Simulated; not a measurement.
Surface loss at microwave frequencies, Drude damping in the near infrared and electronic heat conduction all follow from the resistivity and the plasma energy of a metal.

The reference row is fcc Ag. Frequency 30 GHz, photon energy 1.2 eV, T = 300 K, Lorenz number 2.44×10⁻⁸ WΩ/K². All rows are cubic metals, run without spin polarisation.

Methods, by column: resistivity, plasma energy, N(E_F): PBEsol, Boltzmann equation with harmonic phonons, 300 K, mean over directions.

Spin–orbit coupling is left out unless named.

The figures follow from the printed values by these rules: R_s = √(πfμ₀ρ) = 6.283 mΩ × √(f ρ); ħγ = ħε₀ω_p²ρ = 0.1345 meV × (ħω_p)² ρ; quality = ω/γ; κ_e = L₀T/ρ = 732/ρ.

| crystal | ρ (μΩ·cm) | ħω_p (eV) | N(E_F) (states/eV/atom) | surface resistance (mΩ) | damping ħγ (meV) | Drude quality | electronic κ (W/(m·K)) |
|---|---|---|---|---|---|---|---|
| fcc Rh | 4.3 | 10.1 | 1.23 | [?] | [?] | [?] | [?] |
| fcc Pt | 7.5 | 9.0 | 2.03 | 94 | 81.7 | 15 | 98 |
| fcc Ca | 9.7 | 4.1 | 1.58 | [?] | [?] | [?] | [?] |
| fcc Ag, reference | 1.6 | 9.2 | 0.26 | 44 | 18.2 | 66 | 460 |
| bcc Li | 11 | 6.6 | 0.46 | [?] | [?] | [?] | [?] |
| fcc Ir | 4.4 | 10.7 | 0.89 | 72 | 67.8 | 18 | 170 |
| fcc Al | 2.3 | 12.4 | 0.40 | 52 | 47.6 | 25 | 320 |

### Question
Fill in the missing entries.

### Answer

- bcc Li: R_s = 6.283 × √(30 × 11) = 110 mΩ; ħγ = 0.1345 × 6.6² × 11 = 64.4 meV; Drude quality: 1200/64.4 = 19; κ_e = 732/11 = 67 W/(m·K).
- fcc Rh: R_s = 6.283 × √(30 × 4.3) = 71 mΩ; ħγ = 0.1345 × 10.1² × 4.3 = 59.0 meV; Drude quality: 1200/59.0 = 20; κ_e = 732/4.3 = 170 W/(m·K).
- fcc Ca: R_s = 6.283 × √(30 × 9.7) = 110 mΩ; ħγ = 0.1345 × 4.1² × 9.7 = 21.9 meV; Drude quality: 1200/21.9 = 55; κ_e = 732/9.7 = 75 W/(m·K).

Ranking by Drude quality, highest first: fcc Ag (66 ± 12) ≈ fcc Ca (55 ± 10), fcc Al (25 ± 4.7) ≈ fcc Rh (20 ± 3.8) ≈ bcc Li (19 ± 3.5) ≈ fcc Ir (18 ± 3.3) ≈ fcc Pt (15 ± 2.8). The ± follows from allowances picked for this note (resistivity 12 %, plasma energy 4 %, 12 % for the model), carried to first order and added in quadrature; ≈ joins neighbours closer than their two ± added in quadrature. On this figure 0 of 6 candidates do clearly better than the reference.

The computed resistivity of fcc Ca is far above the measured one, so its surface resistance comes out too high and its electronic κ too low. Its damping and Drude quality rest on the same resistivity, so its place in the ranking against fcc Ag is unsure. Only phonon scattering is included, so films lose more. Interband absorption, often the larger optical loss, is outside the Drude quality. Resistivities move by up to 12 % from half the mesh. The rows are a sample of cubic metals; oxides, V to Ni (no spin in these runs) and Tl, Pb, Bi were not drawn. Limits of the draw: cubic metals without O, V to Ni, Tl, Pb or Bi. As a rule kept out of such tables: 4f compounds, open-shell compounds run without a Hubbard term, cells found unstable in the tests at hand, cells close to a higher symmetry, and runs set to a pressure or over 12 % in volume from the crystal's fullest run.
